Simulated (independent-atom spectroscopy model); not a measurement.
# Tb₃AlNi₈: ion backscattering

Material: Tb₃AlNi₈, density 9.03 g/cm³ (from a DFT-relaxed cell). Calculated for a thin film: kinematic factor at the mean atomic weight, Rutherford cross section in the laboratory frame with L'Ecuyer screening, area = atoms × cross section. Energy loss, isotope splitting and nuclear resonances are left out, resolution is ideal, and atoms about as light as the ion give no peak.

Conditions: 1 MeV ⁴He ions, scattering angle 150°.

```csv
energy (keV),assignment,relative intensity,kinematic factor,cross section (b/sr)
572,Al,1.3,0.5724,0.965
775,Ni,50.0,0.7750,4.59
910,Tb,100.0,0.9103,24.5
```

Task: How do the shares of the listed intensity compare with the atomic fractions?

Result: Tb: 66.1 % of the intensity, 25.0 % of the atoms; Ni: 33.0 % of the intensity, 66.7 % of the atoms; Al: 0.9 % of the intensity, 8.3 % of the atoms. The Rutherford cross section grows roughly as Z².
